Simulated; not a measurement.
ZrGe$_{2}$P$_{4}$:
```yaml
crystal:
  lattice:
    - [3.71232, 0.00000, 0.00000]
    - [-1.85616, 3.21496, 0.00000]
    - [0.00000, 0.00000, 46.00000]
  atoms:
    - { symbol: P, position: [0.33333, 0.66667, 0.39448] }
    - { symbol: Ge, position: [0.66667, 0.33333, 0.41684] }
    - { symbol: P, position: [0.66667, 0.33333, 0.46712] }
    - { symbol: Zr, position: [0.00000, 0.00000, 0.50000] }
    - { symbol: P, position: [0.33333, 0.66667, 0.53288] }
    - { symbol: Ge, position: [0.33333, 0.66667, 0.58316] }
    - { symbol: P, position: [0.66667, 0.33333, 0.60552] }
```
The layer is periodic in x and y and isolated along z.

Relaxed with PBE. Special points in fractions of this cell's reciprocal vectors: Γ (0.000, 0.000, 0.000); M (0.500, 0.000, 0.000); K (0.333, 0.333, 0.000).

Question: List the band energies nearest the Fermi level at these points for PBE in a plane-wave PAW code.

Answer: In eV from the Fermi level; about four levels below and three above (degenerate sets whole), none deeper than 8.9 eV; points with the same levels are listed once.

```json
[
 {"k": "Γ", "below": "-1.42 -1.42 -1.32 -1.32 -1.23", "above": "0.38 0.72 0.72"},
 {"k": "M", "below": "-1.87 -1.24 -0.35 -0.30", "above": "0.98 1.28 1.94"},
 {"k": "K", "below": "-2.98 -1.71 -1.71 -1.57", "above": "1.38 1.38 1.98"}
]
```

Space group P-3m1 (MA2Z4 (octahedral core, outer Z over the far inner Z)-type). The layer was typed in or built on a layer type; whether it exists free-standing was not checked. Symmetry was held in the PBE relaxation; its stability against distortions is not shown here. The run is not spin-polarised. Spin–orbit coupling is left out wherever it is not named.

Potentials: the later of the program's two PAW sets.
